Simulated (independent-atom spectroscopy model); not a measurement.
# Electron backscattering and penetration of PrAsO₄

Material: PrAsO₄, density 5.973 g/cm³ (from a DFT-relaxed cell). Monte Carlo simulation with 6000 electron tracks, free-atom Dirac elastic cross sections and the Joy-Luo stopping power; no straggling, secondaries or channelling.

Beam tilt 45° from the normal.

| beam (keV) | backscatter coefficient | mean exit energy / beam energy | depth holding 99 % of tracks (nm) | median deposition depth (nm) | radius holding 90 % of exits (nm) |
| --- | --- | --- | --- | --- | --- |
| 15 | 0.44 | 0.75 | 890 | 250 | 540 |
| 20 | 0.44 | 0.75 | 1400 | 410 | 870 |
| 25 | 0.44 | 0.75 | 2100 | 590 | 1200 |

Run: 1.6 s of CPU time on 1 thread of Intel(R) Xeon(R) Processor @ 2.60GHz (shared host), peak memory 0.87 GiB.
